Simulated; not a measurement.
An input:

Input:
```yaml
crystal:
  lattice:
    - [-2.8354704717, 2.8354704717, 2.8354704717]
    - [2.8354704717, -2.8354704717, 2.8354704717]
    - [2.8354704717, 2.8354704717, -2.8354704717]
  atoms:
    - { symbol: Rb, position: [0.0, 0.0, 0.0] }
kpoints:
  mp_grid: { grid: [10, 10, 10] }
basis: { xc_grid: 2 }
hamiltonian:
  xc: pbe
  pseudopotentials: { paw: { folder: ./paw }, kind: paw }
scf:
  occupations: { method: gaussian, width: 0.1 }
relax:
  f_tol: 0.002
  max_steps: 60
  cell: { stress_tol: 0.004 }
output: { eigenvalues: true }
```

### Question
How many symmetry operations and irreducible k-points will the run report?

### Answer
48 operations, 47 of 1000 k-points.

### Question
With a cutoff of 420 eV, how many plane waves at Γ?

### Answer
1745.

It took about 7 core-seconds (a rough figure) on shared server cores.

Space group Im-3m (bcc (W type)). The PBE relaxation kept the symmetry of its start.

Potentials: the earlier of the program's two PAW sets.

The program is a plane-wave DFT code.
